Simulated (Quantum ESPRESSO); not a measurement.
```yaml
crystal:
  lattice:
    - [4.33423, 0.00000, 0.00000]
    - [-2.16711, 3.75355, 0.00000]
    - [0.00000, 0.00000, 5.26255]
  atoms:
    - { symbol: Ba, position: [0.00000, 0.00000, 0.00044] }
    - { symbol: Al, position: [0.66667, 0.33333, 0.46525] }
    - { symbol: Si, position: [0.33333, 0.66667, 0.54231] }
    - { symbol: H, position: [0.66667, 0.33333, 0.13491] }
```
The cell comes from the Materials Project (a computed structure). It is BaAlSiH in P3m1; whether this form has been observed was not checked. Stability against distortions was not tested.

A lattice sum over point charges, one formal value an element (Ba +2, Al +3, Si -4, H -1), with no Sternheimer factor, costs far less than a self-consistent run. Taken along the main axis of each site's self-consistent tensor, it gives:

```tsv
site	V along that axis, point charges (a.u.)
Ba (atom 1)	0.000
Al (atom 2)	0.038
Si (atom 3)	-0.042
H (atom 4)	0.120
```

### Question
How do the values of a PBE PAW density (pw.x of a modified build of Quantum ESPRESSO, JTH datasets) with the all-electron reconstruction of Petrilli and co-workers compare?

### Answer
| site | Vzz, PAW (a.u.) | PAW over point charges |
|---|---|---|
| Ba | 0.366 | – |
| Al | 0.125 | 3.3 |
| Si | -0.133 | 3.2 |
| H | 0.048 | 0.4 |
  Cores are frozen. Against all-electron runs on small test molecules, this scheme's |Vzz| missed by −7 % on Al, −6 % on Si, −3 to +1 % on H. Ba had no test against all-electron runs. Spin–orbit coupling is left out, a limit on Ba.
